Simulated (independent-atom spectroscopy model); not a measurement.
X-ray reflectivity of Sn / WSe₂ / MgO

Simulated: specular X-ray reflectivity by Parratt recursion with Névot-Croce roughness and Henke factors; no beam divergence or background; θ is the grazing angle of incidence, not 2θ. Photon energy 8047.8 eV; layers from the top.

| layer | density (g/cm³) | thickness (nm) | roughness of its top (nm) |
| --- | --- | --- | --- |
| Sn | 6.92 | 1.74 | 0.13 |
| WSe₂ | 8.71 | 7.07 | 0.15 |
| MgO | 3.58 | substrate | 0.32 |

| θ (°) | log₁₀ R |
| --- | --- |
| 0.1 | -0.02 |
| 0.15 | -0.03 |
| 0.2 | -0.05 |
| 0.25 | -0.07 |
| 0.3 | -0.17 |
| 0.35 | -0.31 |
| 0.4 | -0.50 |
| 0.45 | -0.77 |
| 0.5 | -1.14 |
| 0.55 | -1.63 |
| 0.6 | -2.31 |
| 0.65 | -2.82 |
| 0.7 | -2.51 |
| 0.75 | -2.32 |
| 0.8 | -2.28 |
| 0.85 | -2.36 |
| 0.9 | -2.53 |
| 0.95 | -2.81 |
| 1 | -3.25 |
| 1.05 | -3.90 |
| 1.1 | -4.00 |
| 1.15 | -3.54 |
| 1.2 | -3.31 |
| 1.25 | -3.22 |
| 1.3 | -3.24 |
| 1.35 | -3.34 |
| 1.4 | -3.55 |
| 1.45 | -3.87 |
| 1.5 | -4.30 |
| 1.55 | -4.47 |
| 1.6 | -4.16 |
| 1.65 | -3.90 |
| 1.7 | -3.77 |
| 1.75 | -3.73 |
| 1.8 | -3.76 |
| 1.85 | -3.87 |
| 1.9 | -4.05 |
| 1.95 | -4.30 |
| 2 | -4.53 |
| 2.05 | -4.57 |

The reflectivity stays below one half from 0.35° on. Away from its ends the grid shows 3 minima deeper than 0.02 in log₁₀ R, and log₁₀ R is -4.6 at 2.05°.
